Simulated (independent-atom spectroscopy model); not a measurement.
X-ray reflectivity of InSb / SrTiO₃ / InP

Simulated: specular X-ray reflectivity by Parratt recursion with Névot-Croce roughness and Henke factors; no beam divergence or background; θ is the grazing angle of incidence, not 2θ. Photon energy 17479.3 eV; layers from the top.

```
 layer  density (g/cm³)  thickness (nm)  roughness of its top (nm)
  InSb             5.19            37.3                       0.48
SrTiO₃             4.96            7.67                       0.39
   InP             4.81       substrate                       0.45
```

```csv
θ (°),log₁₀ R
0.06,-0.01
0.07,-0.01
0.08,-0.02
0.09,-0.02
0.1,-0.03
0.11,-0.03
0.12,-0.04
0.13,-0.06
0.14,-0.24
0.15,-0.68
0.16,-0.95
0.17,-1.22
0.18,-1.22
0.19,-1.50
0.2,-1.69
0.21,-1.65
0.22,-1.78
0.23,-2.01
0.24,-2.06
0.25,-2.06
0.26,-2.19
0.27,-2.33
0.28,-2.37
0.29,-2.42
0.3,-2.53
0.31,-2.61
0.32,-2.62
0.33,-2.69
0.34,-2.83
0.35,-2.89
0.36,-2.85
0.37,-2.90
0.38,-3.05
0.39,-3.17
0.4,-3.11
0.41,-3.09
0.42,-3.20
0.43,-3.37
0.44,-3.39
0.45,-3.33
0.46,-3.36
0.47,-3.51
0.48,-3.60
0.49,-3.58
0.5,-3.57
0.51,-3.66
0.52,-3.75
0.53,-3.77
0.54,-3.78
0.55,-3.85
```

The reflectivity stays below one half from 0.15° on. Away from its ends the grid shows 5 minima deeper than 0.02 in log₁₀ R, and log₁₀ R is -3.8 at 0.55°.
